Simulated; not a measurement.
## BeCd₃Te₄: a first pass over candidate cells

Computed with DFT PBE, scalar-relativistic, plane waves, PAW. The screen uses 420 eV, coarse Γ-centred meshes (up to 0.6 Å⁻¹ on the start cell), Gaussian smearing of 0.2 eV, tolerances of 0.08 eV/Å and 0.8 GPa and 16 steps at most, with the symmetry of each start kept. No spin polarisation. Energies are free energies per atom, good to about 0.1 eV/atom between metallic cells, end volumes are rough, and groups of ends are read at 0.1 Å.

The candidates are structure types from databases with the species swapped, cells proposed by chemical analogy and random cells on Wyckoff sites, with guessed sizes.

```csv
#,made from,sites,V start (Å³/atom)
1,random sites (Pm-3m),"Be 1b; Cd 3d; Te 3c, 1a",29.6
2,random sites (P6/mmm),"Be 1a; Cd 3g; Te 2d, 2e",32.5
3,random sites (I4/mmm),"Be 2a; Cd 4d, 2b; Te 8h",33.0
4,Mg4Te3Se cell (P-4m2),"Be 1d; Cd 2f, 1a; Te 2g, 2g",34.6
5,AlCr3B4 cell (Pmmm),"Be 1h; Cd 2q, 1e; Te 2t, 2s",23.6
6,random sites (F-43m),"Be 4a; Cd 4d, 4c, 4b; Te 16e",30.0
7,Mn4BiSb3 cell (Pmm2),"Be 1c; Cd 1a, 1b, 1d; Te 2g, 2h",26.6
8,random sites (F-43m),"Be 4c; Cd 4a, 4d, 4b; Te 16e",26.4
9,random sites (P6/mmm),"Be 1b; Cd 2e, 1a; Te 2d, 2c",32.5
10,CrNi3Sb4 cell (P-3m1),"Be 1b; Cd 1a, 2c; Te 2d, 2d",24.5
11,TaTl3S4 cell (I-43m),Be 2a; Cd 6b; Te 8c,29.5
12,proposed by analogy (I-42m),"Be 2a; Cd 4d, 2b; Te 8i",28.9
13,MnNi3O4 cell (Cmmm),"Be 2b; Cd 4f, 2a; Te 4i, 4h",27.1
14,random sites (R-3m),"Be 3b; Cd 9e; Te 9d, 3a",30.8
15,random sites (I4/mmm),"Be 2b; Cd 4e, 2a; Te 8i",28.4
16,proposed by analogy (P-4m2),"Be 1a; Cd 2f, 1d; Te 2g, 2g",29.0
17,random sites (P6/mmm),"Be 1b; Cd 2c, 1a; Te 4h",27.9
18,random sites (P4/mmm),"Be 1d; Cd 2f, 1b; Te 2g, 2e",32.0
19,NbCu3Te4 cell (P-43m),Be 1a; Cd 3d; Te 4e,30.0
20,proposed by analogy (R3m),"Be 3a; Cd 3a, 3a, 3a; Te 3a, 3a, 3a, 3a",29.0
21,InGa3N4 cell (P3m1),"Be 1a; Cd 1c, 1c, 1a; Te 1c, 1c, 1a, 1a",22.8
22,proposed by analogy (P-43m),Be 1a; Cd 3c; Te 4e,28.9
23,Al3GaN4 cell (P-43m),Be 1a; Cd 3c; Te 4e,22.0
24,random sites (P-62m),Be 1b; Cd 3g; Te 4h,31.1
25,proposed by analogy (Pmn2_1),"Be 2a; Cd 4b, 2a; Te 2a, 2a, 4b",29.0
26,MnCd3Te4 cell (Pmm2),"Be 1d; Cd 2g, 1c; Te 2h, 1a, 1b",33.5
27,random sites (Pmmm),"Be 1h; Cd 2r, 1d; Te 2m, 2t",26.1
28,random sites (P4mm),"Be 1b; Cd 1b, 1a, 1a; Te 4d",30.4
```

**Question.** Which candidates end lowest after the short relaxation, and how do the others rank?

**Answer.** The lowest end has space group I-42m (No. 121) and 32.8 Å³/atom; only candidate 12 reaches it. The lowest start before relaxing, candidate 4, ends close behind. 6 other ends lie within 0.1 eV/atom of it, so the top isn't resolved yet.

| # | E start (eV/atom) | E end (eV/atom) | end group | V end (Å³/atom) | finished | same end as |
| --- | --- | --- | --- | --- | --- | --- |
| 12 | 0.08 | 0.00 | I-42m | 32.8 | yes | - |
| 25 | 0.20 | 0.01 | Pmn2_1 | 32.8 | yes | - |
| 22 | 0.09 | 0.01 | P-43m | 32.4 | yes | - |
| 23 | 1.30 | 0.01 | P-43m | 32.2 | yes | 22 |
| 26 | 0.08 | 0.02 | Pmm2 | 32.4 | yes | - |
| 16 | 0.15 | 0.04 | P-4m2 | 32.7 | yes | - |
| 4 | 0.07 | 0.04 | P-4m2 | 32.4 | yes | 16 |
| 21 | 1.29 | 0.06 | P3m1 | 32.7 | yes | - |
| 20 | 0.23 | 0.06 | R3m | 32.9 | yes | - |
| 19 | 0.24 | 0.12 | P-43m | 39.0 | yes | - |
| 11 | 0.33 | 0.29 | I-43m | 26.3 | yes | - |
| 13 | 0.39 | 0.30 | Cmmm | 26.5 | yes | - |
| 10 | 0.61 | 0.33 | P-3m1 | 26.6 | yes | - |
| 1 | 0.37 | 0.33 | Pm-3m | 27.0 | yes | - |
| 7 | 0.73 | 0.42 | Pmm2 | 27.6 | yes | - |
| 5 | 2.49 | 0.48 | Pmmm | 29.9 | stopped early | - |
| 3 | 0.83 | 0.53 | I4/mmm | 27.2 | yes | - |
| 28 | 2.87 | 0.56 | P4mm | 36.5 | yes | - |
| 27 | 2.11 | 0.60 | Pmmm | 37.2 | yes | - |
| 18 | 1.53 | 0.68 | P4/mmm | 36.9 | yes | - |
| 2 | 5.67 | 0.76 | P6/mmm | 78.0 | yes | - |
| 24 | 5.55 | 0.79 | P-62m | 40.5 | yes | - |
| 9 | 1.00 | 0.80 | P6/mmm | 33.0 | yes | - |
| 14 | 1.04 | 0.80 | R-3m | 25.6 | yes | - |
| 17 | 0.86 | 0.84 | P6/mmm | 28.4 | yes | - |
| 6 | 4.31 | 0.94 | F-43m | 49.4 | yes | - |
| 15 | 3.34 | 1.03 | I4/mmm | 45.9 | yes | - |
| 8 | 7.40 | 1.38 | F-43m | 65.3 | yes | - |

Energies count from the lowest end; groups are read at 0.1 Å. Cells stopped early, at the step cap or the time limit, are upper bounds. Ends are matched loosely, so a merged end can be a slightly distorted copy, and ends listed apart can be strained forms of one structure.

These runs have no spin–orbit coupling, which can matter for Te. The runs shown took about 82 CPU minutes on Intel(R) Xeon(R) Processor @ 2.50GHz (Skylake/Cascade Lake), a shared host. Some types were kept out of the candidates beforehand, so the set may lack a known form.
